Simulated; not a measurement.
A geometry of ScF3 away from equilibrium: the start of the relaxation of a generated cell, ScF3 built in the AFLOW prototype AB3_hP8_182_c_g (as in Fe3C). Calculation: PBEsol (plane waves to 420 eV, PAW, scalar-relativistic). Γ-centred k-mesh 5×5×5 on the run's cell (coarser than for final values), Fermi–Dirac smearing 0.05 eV.

```xyz
8
Lattice="5.5941 0.0000 0.0000 -2.7970 4.8446 0.0000 0.0000 0.0000 4.8499" Properties=species:S:1:pos:R:3 pbc="T T T"
F      1.8176     0.0000     0.0000
F      0.9088     1.5741     2.4249
F     -0.9088     1.5741     0.0000
F      3.7765     0.0000     2.4249
F      1.8883     3.2706     0.0000
F     -1.8883     3.2706     2.4249
Sc     0.0000     3.2297     1.2125
Sc     2.7970     1.6149     3.6374
```

**Question.** Which atoms carry the largest force, and which way does it point?

**Answer.** 1.91 eV/Å, on F1, F2, F3, F4, F5, F6 (atoms numbered as listed); on F3 its components are (-0.95, 1.65, 0.00).

**Question.** What is the pressure?

**Answer.** -19.6 GPa, compression positive.

**Question.** How far above the relaxed end point is this geometry?

**Answer.** 0.41 eV/atom; the path ends in P6₃22 (No. 182) (AFLOW prototype AB3_hP8_182_c_g (as in Fe3C)).

No spin polarisation in the result.

The run could not lose the symmetry of its start: the end is stationary, and may be a saddle point rather than a minimum.

The end of the path is a generated cell of ScF3: the first start was made by placing the elements on the sites of a structure type, and the end was not matched to a known phase here, so it may be hypothetical.
